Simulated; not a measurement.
ZrB$_{2}$:
```
CELL_PARAMETERS angstrom
      3.05063     0.00000     0.00000
     -1.52531     2.64192     0.00000
      0.00000     0.00000     8.50406
ATOMIC_POSITIONS crystal
  Zr 0.66667 0.33333 0.75000
  Zr 0.33333 0.66667 0.25000
  B  0.66667 0.33333 0.47233
  B  0.33333 0.66667 0.52767
  B  0.33333 0.66667 0.97233
  B  0.66667 0.33333 0.02767
```

Relaxed with PBEsol. Special points in fractions of this cell's reciprocal vectors: Γ (0.000, 0.000, 0.000); M (0.500, 0.000, 0.000); K (0.333, 0.333, 0.000); A (0.000, 0.000, 0.500); L (0.500, 0.000, 0.500); H (0.333, 0.333, 0.500).

**Question.** List the band energies nearest the Fermi level at these points for plane-wave PAW PBEsol.

**Answer.** In eV from the Fermi level; about four levels below and three above (degenerate sets whole), none deeper than 8.9 eV; points with the same levels are listed once.

```
k                          below                above
-  -----------------------------  -------------------
Γ        -5.98 -3.29 -2.32 -1.44  0.40 0.40 0.42 0.42
M        -1.64 -1.13 -0.91 -0.51       0.48 2.82 4.96
K  -1.78 -1.78 -0.79 -0.79 -0.01  0.36 1.32 3.93 3.93
A        -4.69 -4.69 -1.74 -1.74  0.37 0.37 0.37 0.37
L        -2.03 -2.03 -1.55 -1.55  0.77 0.77 4.28 4.28
H        -1.94 -1.94 -1.02 -1.02  0.25 0.25 2.55 2.55
```

Space group P6_3/mmc. The start of the workflow was typed in or built on a structure type; neither database checked (COD, Materials Project) lists it. It is not the phase usual at ambient conditions (space group No. 191). The PBEsol relaxation kept the symmetry of its start; whether a distortion lowers the energy is not shown. The run is not spin-polarised. Spin–orbit coupling is left out wherever it is not named.

Potentials: the earlier of the program's two PAW sets. The files were generated under PBE; for other functionals the program regenerates the frozen cores, and for LDA and PBEsol the local potential too.
